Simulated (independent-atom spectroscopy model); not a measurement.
# Nd₂Si₅Rh₃: electron backscattering and penetration

Material: Nd₂Si₅Rh₃, density 7.212 g/cm³ (from a DFT-relaxed cell). Simulated by single-scattering Monte Carlo in a thick homogeneous target (6000 tracks per energy, so values carry statistical noise): Dirac partial-wave elastic cross sections of free atoms and continuous slowing down by the Joy-Luo formula, without straggling or secondary electrons. Tracks are followed down to 3 % of the beam energy or 100 eV, whichever is larger.

Input settings:

```yaml
task: "sem"
elements: ["Nd", "Si", "Rh"]
counts: [2, 5, 3]
density: 7.212   # g/cm^3
beam_energy: [3, 5, 10]   # keV
tilt: 0   # deg
```

Beam tilt 0° from the normal.

```
beam (keV)  backscatter coefficient  mean exit energy / beam energy  depth holding 99 % of tracks (nm)  median deposition depth (nm)  radius holding 90 % of exits (nm)
         3                     0.35                            0.71                                 69                            21                                 33
         5                     0.35                            0.72                                150                            44                                 74
        10                     0.36                            0.72                                430                           130                                220
```

Run: 0.56 s of CPU time on 1 thread of Intel(R) Xeon(R) Processor @ 2.60GHz (shared host), peak memory 0.87 GiB.
